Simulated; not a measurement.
Formation energies at 0 K from PBE (plane waves, PAW), against the elements in the same set-up, with no fitted corrections:

| phase | ΔH_f (eV/atom) |
|---|---|
| SiRu2, P4/nmm (Ru on 2a, Ru on 2c, Si on 2c) | -0.227 |
| Si2Ru, Cmce (Si on 16g, Si on 16g, Ru on 8d, Ru on 8f) | -0.533 |
| Si3Ru2, Pbcn (Pearson symbol oP40) | -0.621 |
| SiRu3, Fm-3m (Si on 4a, Ru on 4b, Ru on 8c) | 0.053 |

Q: Is SiRu, CsCl type stable against these phases and the elements? Estimate its formation energy too.

A: Its ΔH_f is -0.628 eV/atom. The lowest competing mixture is 0.83 Si3Ru2 + 0.17 Ru (fractions of atoms) at -0.517 eV/atom, so it lies 111 meV/atom below it and is stable within this set. The set lacks known competitors, among them the FeSi-type form of RuSi and orthorhombic Ru2Si (Co2Si type), so this doesn't show that the CsCl type is the ground state, and the margin could shrink or vanish with them.

Constructed cells (a structure type filled with these elements, in neither database checked): SiRu2, P4/nmm (Ru on 2a, Ru on 2c, Si on 2c); SiRu3, Fm-3m (Si on 4a, Ru on 4b, Ru on 8c). Standing as an ambient phase not checked: SiRu, CsCl type; Si2Ru, Cmce (Si on 16g, Si on 16g, Ru on 8d, Ru on 8f); Si3Ru2, Pbcn (Pearson symbol oP40). All cells were relaxed under the symmetry of their starts (and spin orders); stability against distortions was not tested throughout. Rows with no word on spin ran without spin polarisation. Scalar-relativistic: spin–orbit coupling is off unless named, which matters more the heavier the elements.

Potentials: the later of the program's two PAW sets.

Formation energies count from the lowest solids of the elements computed at the same level, not from gases.
